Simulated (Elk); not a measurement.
Momentum density of SrMg (Pm-3m)

```xyz
2
Lattice="3.9000 0.0000 0.0000 0.0000 3.9000 0.0000 0.0000 0.0000 3.9000" Properties=species:S:1:pos:R:3 pbc="T T T"
Sr    1.9500    1.9500    1.9500
Mg    0.0000    0.0000    0.0000
```

Unless marked otherwise, the numbers come from LDA, all-electron APW+lo in Elk 11.2.3 with local patches, scalar-relativistic. k mesh 8×8×8, Fermi-Dirac smearing of 0.027 eV, RKmax 7.5. Cell and positions are as listed in the database, not relaxed.

The momentum density of the 20 electrons in bands (cores left out) is summed up to 8 bohr⁻¹ and integrated over planes: J(p) = ∬ ρ(p) d²p⊥, in electrons a cell per bohr⁻¹, impulse approximation, no correlation correction.

Q: What are the directional profiles (Cartesian directions)?

A: 

```csv
p (bohr⁻¹),J[100],J[110],J[111]
0.00,8.902,9.260,9.002
0.25,8.477,8.306,8.592
0.50,6.922,6.730,6.381
0.75,4.388,4.645,4.662
1.00,3.410,3.389,3.395
1.25,2.521,2.516,2.550
1.50,1.845,1.853,1.829
1.75,1.386,1.379,1.376
2.00,1.066,1.064,1.063
2.25,0.835,0.834,0.838
2.50,0.668,0.673,0.673
2.75,0.552,0.551,0.554
3.00,0.460,0.456,0.455
3.25,0.378,0.381,0.379
3.50,0.317,0.318,0.318
3.75,0.266,0.264,0.266
4.00,0.218,0.218,0.217
```

Q: How many electrons have |p| along the first direction under 4 bohr⁻¹?

A: Twice the area under J[100] is 19.03 (the cutoff trims the planes, and the coarse grid in p adds an error of a per cent or so) of 20; the rest lies at higher momentum, in the tails that orthogonality to the cores and any tightly bound shells give, or beyond the cutoff.

Limits of these numbers: this read-out of Elk was held against a second program or published values on a few crystals only; momentum cutoff trims the tails of tight shells; anisotropy of a metal carries mesh noise.

The Elk run behind this (2 atoms in its input, one SCF iteration) needed 2.4 min (wall time) on one thread of Arm Neoverse N1. Launch command: `OMP_NUM_THREADS=1 elk`. The host was shared with other jobs.
